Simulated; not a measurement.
Raman lines of transverse zone-centre modes from PBE+D3(BJ) (plane waves, PAW):

ω (cm⁻¹): 257 (w), 331 (vs)

Question: Which of these materials gives this?
(A) WS2, P6_3/mmc (W on 2d, S on 4f)
(B) PbF2, fluorite
(C) HfS2, CdI2 type
(D) BP, P6_3/mmc (B on 2c, P on 2d)

Answer: C, HfS2, CdI2 type

Space group P-3m1 (CdI2 type). The cell was relaxed with PBE+D3(BJ) under the symmetry of its start; phonons on a q-mesh show no instability. The run is not spin-polarised. Spin–orbit coupling is left out wherever it is not named.

Potentials: the later of the program's two PAW sets.
